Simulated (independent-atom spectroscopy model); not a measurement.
Ion backscattering of TiOs

Material: TiOs, density 13.532 g/cm³ (from a cell in the Crystallography Open Database). Simulated ion backscattering from a thin film (Rutherford cross sections with L'Ecuyer screening, mean atomic weights, no energy loss or resonances); ideal resolution, and atoms about as light as the ion give no peak.

Conditions: 2 MeV ⁴He ions, scattering angle 170°.

```csv
energy (keV),assignment,relative intensity,kinematic factor,cross section (b/sr)
1434,Ti,8.4,0.7170,0.626
1840,Os,100.0,0.9199,7.47
```

Question: How do the shares of the listed intensity compare with the atomic fractions?

Answer: Os: 92.3 % of the intensity, 50.0 % of the atoms; Ti: 7.7 % of the intensity, 50.0 % of the atoms. The Rutherford cross section grows roughly as Z².
